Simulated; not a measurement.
## All-electron single point on Pd

System: Pd in a generated model structure, space group P-1, 2 atoms, 40.00 Å³ an atom.

```
CELL_PARAMETERS angstrom
4.25062 -0.03238 0.21839
-2.15335 3.42039 -0.09173
0.29728 0.02746 5.54484
ATOMIC_POSITIONS crystal
Pd 0.53641 0.52642 0.03081
Pd 0.87464 0.17995 0.03209
```

Calculated by all-electron LAPW (development build of 0.2): PBE, scalar-relativistic, point nuclei, basis target 0.025 meV an atom. Sampling: 2×2×1 (shift 0.5, 0.5, 0.0) k-points, Fermi–Dirac smearing of 0.15 eV. No spin polarisation. This is a sparse mesh, and the values belong to it. Atoms are numbered as listed.

**Question.** What forces and stress does this run give?

**Answer.** 
Forces (eV/Å): Pd1 (-0.688, -2.045, -0.067); Pd2 (0.688, 2.045, 0.067).

Stress tensor (GPa, compression positive), pressure 5.81 GPa:
```
 2.07  5.07  0.01
 5.07 18.14  0.38
 0.01  0.38 -2.77
```

Run time: the PBE single point behind this (2 atoms in its input) took 21 s (wall time) on one thread (processor not recorded). The command was `dft run in.yaml --backend cpu --pin off --plain --threads 1 --events-out e.ndjson --runs-dir o`. The host was shared with other jobs.
